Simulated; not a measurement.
SnS$_{2}$ (CdI2 type)

```
SnS2
1.0
    3.66128     0.00000     0.00000
   -1.83064     3.17076     0.00000
    0.00000     0.00000     5.96463
Sn S
1 2
Direct
  0.00000   0.00000   0.00000
  0.33333   0.66667   0.24553
  0.66667   0.33333   0.75447
```

Grid over V/V₀ and (c/a)/(c/a)₀, subscript 0 meaning the relaxed cell; the conventional c axis lies along z; no internal relaxation.

Method: r2SCAN+rVV10 (plane waves to 500 eV, PAW, scalar-relativistic). k mesh 10×10×6 (Γ-centred), Fermi-Dirac smearing 0.05 eV. E stands for the smeared free energy. Compression counts positive. As the atoms are clamped, bonds stretch with the cell, which overstates energies and stresses. SnS2 was relaxed with its symmetry unable to fall. The PAW data are the program's earlier set. ΔE is measured from the relaxed starting cell.

ΔE (meV/atom), with V/V₀ across and (c/a)/(c/a)₀ down:

```csv
(c/a)/(c/a)₀ \ V/V₀,0.920,0.960,1.000,1.040,1.080
0.960,47.8,14.9,6.2,16.7,42.4
0.980,45.2,11.2,1.6,11.3,36.4
1.000,45.5,10.5,0.0,9.0,33.5
1.020,48.8,12.8,1.5,9.9,33.8
1.040,55.1,18.3,6.2,13.9,37.2
```

P (GPa), with V/V₀ across and (c/a)/(c/a)₀ down:

```
(c/a)/(c/a)₀ \ V/V₀  0.920  0.960  1.000  1.040  1.080
-------------------  -----  -----  -----  -----  -----
0.960                  8.1    3.5   -0.3   -3.2   -5.6
0.980                  8.3    3.6   -0.1   -3.1   -5.5
1.000                  8.5    3.8    0.0   -3.0   -5.4
1.020                  8.7    3.9    0.1   -2.9   -5.3
1.040                  8.9    4.1    0.3   -2.8   -5.2
```

Summary:

The modulus against c/a change at fixed volume, (3/4V)·∂²E/∂(ln c/a)² (fit, atoms clamped) is 40 GPa, an upper bound as the atoms could relax. Lowest place on the grid: V/V₀ = 1.000, (c/a)/(c/a)₀ = 1.000 (0.0 meV/atom). Highest place on the grid: V/V₀ = 0.920, (c/a)/(c/a)₀ = 1.040 (55.1 meV/atom).

The 25 points together took about 5 core-minutes (a rough figure).

(A scan under strain: stresses follow from slopes of the energy per volume, elastic moduli from its curvatures.)
